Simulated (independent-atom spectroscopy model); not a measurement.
**Y₂BiO₂: neutron scattering length density**

Material: Y₂BiO₂, density 6.889 g/cm³ (from a DFT-relaxed cell). Calculated from tabulated bound coherent scattering lengths (real part) and cross sections, with absorption scaled as 1/v; nuclear scattering only.

Wavelength 2.5 Å.

```
Scattering length density                                : 3.53 × 10⁻⁶ Å⁻²
Critical q                                               : 0.0133 Å⁻¹
Absorption coefficient                                   : 0.0357 cm⁻¹
Incoherent coefficient                                   : 0.00306 cm⁻¹
N × coherent cross section (no crystal structure)        : 0.324 cm⁻¹
1/e length, absorption and incoherent                    : 258 mm
X-ray scattering length density at Cu Kα (rₑNΣf₁, Henke) : 48.3 × 10⁻⁶ Å⁻²
```
